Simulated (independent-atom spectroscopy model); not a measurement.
**X-ray reflectivity of GaAs / Nb / Si / In / Al₂O₃**

Model calculation of the specular X-ray reflectivity by Parratt recursion with Névot-Croce roughness and Henke factors; no beam divergence or background; θ is the grazing angle of incidence, not 2θ. Photon energy 8047.8 eV; layers from the top.

| layer | density (g/cm³) | thickness (nm) | roughness of its top (nm) |
| --- | --- | --- | --- |
| GaAs | 4.79 | 8.11 | 0.68 |
| Nb | 8.04 | 22.7 | 0.38 |
| Si | 2.02 | 12.5 | 0.57 |
| In | 6.82 | 28.9 | 0.81 |
| Al₂O₃ | 3.95 | substrate | 0.18 |

```
θ (°)  log₁₀ R
 0.06    -0.01
 0.07    -0.01
 0.08    -0.01
 0.09    -0.01
  0.1    -0.01
 0.11    -0.01
 0.12    -0.01
 0.13    -0.01
 0.14    -0.01
 0.15    -0.02
 0.16    -0.02
 0.17    -0.02
 0.18    -0.02
 0.19    -0.02
  0.2    -0.02
 0.21    -0.03
 0.22    -0.03
 0.23    -0.03
 0.24    -0.03
 0.25    -0.04
 0.26    -0.04
 0.27    -0.04
 0.28    -0.05
 0.29    -0.06
  0.3    -0.06
 0.31    -0.07
 0.32    -0.09
 0.33    -0.10
 0.34    -0.13
 0.35    -0.16
 0.36    -0.21
 0.37    -0.30
 0.38    -0.45
 0.39    -0.69
  0.4    -1.09
 0.41    -1.58
 0.42    -1.83
 0.43    -1.95
 0.44    -2.31
 0.45    -4.57
```

The reflectivity stays below one half from 0.38° on. Away from its ends the grid shows no minima deeper than 0.02 in log₁₀ R, and log₁₀ R is -4.6 at 0.45°.
